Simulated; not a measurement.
HfSi₂:
Space group Cmcm (No. 63); a = 3.651 Å, b = 14.344 Å, c = 3.636 Å, α = 90.00°, β = 90.00°, γ = 90.00°

| atom | site | symmetry | x | y | z |
|---|---|---|---|---|---|
| Si | 4c | m2m | 0.0000 | 0.0553 | 0.2500 |
| Si | 4c | m2m | 0.0000 | 0.2499 | 0.7500 |
| Hf | 4c | m2m | 0.0000 | 0.3953 | 0.2500 |
(The calculation used a cell of 6 atoms; values per cell refer to that cell.)

Relaxed at zero pressure with PBEsol in a plane-wave PAW code.

**Question.** The volume is lowered by 9 % and shape and atoms relax at that volume. What pressure results, and how do the axes share the change?

**Answer.** 15.4 GPa; a -2.5 %, b -4.5 %, c -2.2 %; the energy rises by 64 meV/atom.

**Question.** Give the new structure.

**Answer.** 
Space group Cmcm (No. 63); a = 3.559 Å, b = 13.692 Å, c = 3.556 Å, α = β = γ = 90.00°

```csv
atom,site,symmetry,x,y,z
Si,4c,m2m,0.0000,0.0576,0.2500
Si,4c,m2m,0.5000,0.2500,0.2500
Hf,4c,m2m,0.0000,0.3971,0.2500
```

The phase is kept; no other phase was compared at this pressure.

The PBEsol relaxation kept the symmetry of its start. The run is not spin-polarised. Spin–orbit coupling is left out wherever it is not named.

Potentials: the later of the program's two PAW sets.
